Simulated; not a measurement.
An unnamed-code run. Input:

Unnamed-code input:
```yaml
crystal:
  lattice:
    - [3.1014287639, 0.0, 0.0]
    - [0.0, 3.1014287639, 0.0]
    - [0.0, 0.0, 3.1014287639]
  atoms:
    - { symbol: Li, position: [0.0, 0.0, 0.0] }
    - { symbol: Ag, position: [0.5, 0.5, 0.5] }
kpoints:
  mp_grid: { grid: [13, 13, 13] }
basis: { xc_grid: 2 }
hamiltonian:
  xc: pbesol
  pseudopotentials: { kind: paw }
scf:
  occupations: { method: gaussian, width: 0.1 }
relax:
  f_tol: 0.002
  max_steps: 60
  cell: { stress_tol: 0.015 }
output: { eigenvalues: true }
```

Output (shortened):

```
Relaxation: its limit of steps is 60 (relax.max_steps)
Pseudopotentials: kind: paw
Pseudopotential: Li, paw, valence charge 3
Pseudopotential: Ag, paw, valence charge 19
Functional definition: PBEsol
Crystal: 2 atoms, lattice volume = 29.832 Å³
Basis set: ecut = 420 eV, 587 PW (Γ), exchange–correlation on 48×48×48 points (8 copies of the dense FFT grid, shifted against one another)
Bands: 15, of which v1, the nominal top of the filled ones, is band 11 counted from 1 (10 counted from 0)
Symmetry: 48 space group operations
Space group: Pm-3m (ITA 221), of the structure as read, at distance tolerance 3.1e-5 Å
k-points: 84 of 2197
PAW frozen core: Ag, regenerated for the run's functional, and the local potential with it
Initial wavefunctions: pseudopotential atomic-orbital guess
Eigensolver: davidson
Functional: x = pbesol(κ = 0.804, μ = 0.12345679012345678), c = pbesol(β = 0.046)
all-band conjugate gradients solve this SCF's bands
SCF 1 converged in 6 iterations: F = -7725.620987 eV  dr2 = 4.68e-10
relax step   1: F+E_penalty+E_count = -7725.62098695 eV  Δ(F+E_penalty+E_count) = +0.000e0 eV  max|allowed force component| = 0.0 eV/Å  Δτ_max = 0.0000 Å  P = +0.402 GPa  Ω = 29.832 Å³  (6 SCF iters, dr2 threshold 1.00e-7 eV, accepted)
density extrapolation: transplant  |δρ|_rms = 3.527e-2 e/Å³  SAD shift = 1.153e-2 e/Å³
Crystal: 2 atoms, lattice volume = 30.078 Å³
Basis set: ecut = 420 eV, 619 PW (Γ), exchange–correlation on 48×48×48 points (8 copies of the dense FFT grid, shifted against one another)
Initial density: handed on by an earlier stage of this run
Initial wavefunctions: those handed on with the density
SCF 2 converged in 4 iterations: F = -7725.621242 eV  dr2 = 2.69e-8
relax step   2: F+E_penalty+E_count = -7725.62124214 eV  Δ(F+E_penalty+E_count) = -2.552e-4 eV  max|allowed force component| = 0.0 eV/Å  Δτ_max = 0.0000 Å  P = -0.014 GPa  Ω = 30.078 Å³  energy of the carried Pulay correction = -3.967e-5 eV  (4 SCF iters, dr2 …
Crystal: 2 atoms, lattice volume = 30.078 Å³
Initial wavefunctions: pseudopotential atomic-orbital guess (no wavefunctions were taken with the density)
SCF 3 converged in 6 iterations: F = -7725.621282 eV  dr2 = 1.15e-13
relax step   3: F+E_penalty+E_count = -7725.62128202 eV  Δ(F+E_penalty+E_count) = -3.988e-5 eV  max|allowed force component| = 0.0 eV/Å  Δτ_max = 0.0000 Å  P = -0.016 GPa  Ω = 30.078 Å³  stress off target by 1.58e-2 GPa  SCF on the basis re-selected at this …
density extrapolation: transplant  |δρ|_rms = 3.490e-2 e/Å³  SAD shift = 4.402e-4 e/Å³
Crystal: 2 atoms, lattice volume = 30.069 Å³
SCF 4 converged in 4 iterations: F = -7725.621284 eV  dr2 = 3.25e-11
relax step   4: F+E_penalty+E_count = -7725.62128401 eV  Δ(F+E_penalty+E_count) = -1.989e-6 eV  max|allowed force component| = 0.0 eV/Å  Δτ_max = 0.0000 Å  P =  0.000 GPa  Ω = 30.069 Å³  energy of the carried Pulay correction = +1.516e-6 eV  (4 SCF iters, dr2 …
Crystal: 2 atoms, lattice volume = 30.069 Å³
SCF 5 converged in 4 iterations: F = -7725.621283 eV  dr2 = 1.27e-12
relax step   5: F+E_penalty+E_count = -7725.62128287 eV  Δ(F+E_penalty+E_count) = +1.145e-6 eV  max|allowed force component| = 0.0 eV/Å  Δτ_max = 0.0000 Å  P =  0.000 GPa  Ω = 30.069 Å³  stress off target by 2.07e-4 GPa  SCF on the basis re-selected at this …
SCF converged after 4 iterations
Stability not checked: this state was not tested for a lower state beside it, because too few of the mixer's solves of this state at the end of the SCF gave a …
Free energy (F): -7725.621283 eV
Harris-Foulkes:  -7725.621283 eV  (|F-HF|=1.82e-12)
Internal energy: -7725.618756 eV  (E = F + TS)
E sigma→0 (E₀):  -7725.620019 eV
Entropy (-TS):   -0.002527 eV (-1.263 meV/atom)
Fermi energy:    10.888019 eV
--- Per-component energies (eV) ---
  E_band       = -420.051870
  E_kinetic    = 550.318322
  E_local      = -2920.487825  (includes V_loc(G=0)·N_el)
  E_nonlocal   = 48.682368
  E_hartree    = 1286.404198
  E_xc         = -194.572835
  E_vxc        = -248.487213  (∫ρ·V_xc dr)
  E_paw        = -3853.959791  (= ΣΔE_a)
  E_vpaw       = -422.886183  (= ΣTr[D̂ρ^β])
  E_aug_tail   = 0.000306  (compensation charges beyond the density's cutoff)
  E_ewald      = -2642.326238
  E_core_change = 0.322739  (= ΣΔE_core)
  E_smearing   = -0.002527  (= −TS)
  E_closure    =  0.000000  (closes the sum)
  Σ components = -7725.621283   (vs F -7725.621283, Δ=0.00e0)
--- Forces (eV/Å), atoms counted from 1 ---
  atom   1  Li     0.00000000     0.00000000     0.00000000
  atom   2  Ag     0.00000000     0.00000000     0.00000000
  max |Σ_I F_I| component: 0.0 eV/Å
--- Stress (GPa, compression-positive) ---
       -0.000207       0.000000       0.000000
        0.000000      -0.000207       0.000000
        0.000000       0.000000      -0.000207
  P = ⅓ Tr σ = -0.0002 GPa (-0.002 kbar)
  The stress holds the Pulay correction. Without it, at fixed plane waves, as pw.x and ABINIT print it: P = -0.0259 GPa
  The stress includes an estimate of the error left by incomplete SCF convergence (largest component -0.0001 GPa).
--- Band table (eV; the first three rows and the last of 84) ---
  k-point 0: bands = ["-81.2334", "-44.7087", "-44.7087", "-44.7087", "-34.1353", "4.5322", "5.3875", "5.3875", "6.9432", "6.9432", "6.9432", "17.8990", "17.8990", "17.8990", "22.8322"]
  k-point 1: bands = ["-81.2333", "-44.7107", "-44.7085", "-44.7085", "-34.1349", "4.6141", "5.3984", "5.4337", "6.9063", "6.9063", "6.9463", "17.2638", "18.0409", "18.0409", "22.8173"]
  k-point 2: bands = ["-81.2330", "-44.7164", "-44.7081", "-44.7081", "-34.1337", "4.8167", "5.4288", "5.6101", "6.8062", "6.8062", "6.9549", "15.9150", "18.4559", "18.4559", "22.7738"]
  k-point 83: bands = ["-81.2279", "-44.7377", "-44.7377", "-44.7377", "-34.1169", "5.4018", "5.4070", "5.4070", "7.4396", "7.4396", "14.4325", "15.2278", "15.2278", "17.6260", "17.6260"]
  band table: 15 of 15 bands, residual norms ≤ 1.0e-3 eV
--- Relaxed structure (3 steps of the walk, 3 accepted, 2 SCFs on fresh bases) ---
  F+E_penalty+E_count = -7725.62128287 eV   max|allowed force component| = 0.0 eV/Å   (the final SCF, on the basis selected at the relaxed cell)
to start a new deck from the relaxed geometry:
  cell:  # Å, volume = 30.0687 Å³
    - [3.1096036206591524, 0.0, 0.0]
    - [0.0, 3.1096036206591524, 0.0]
    - [0.0, 0.0, 3.1096036206591524]
  atoms:
    - { symbol: Li, position: [0.0, -2.823897006429033e-47, 0.0] }
    - { symbol: Ag, position: [0.5, 0.5, 0.5] }
```

Cost: about 10 core-seconds (a rough figure) on shared cores.

The workflow started from an entry of the Crystallography Open Database (COD). Its standing as an ambient phase is unchecked. The cell was relaxed with PBEsol under the symmetry of its start; whether a distortion lowers the energy is not shown. No spin polarisation was allowed. Scalar-relativistic: spin–orbit coupling is off unless named, which matters more the heavier the elements.

Potentials: the later of the program's two PAW sets.

The unnamed code is a plane-wave DFT program.
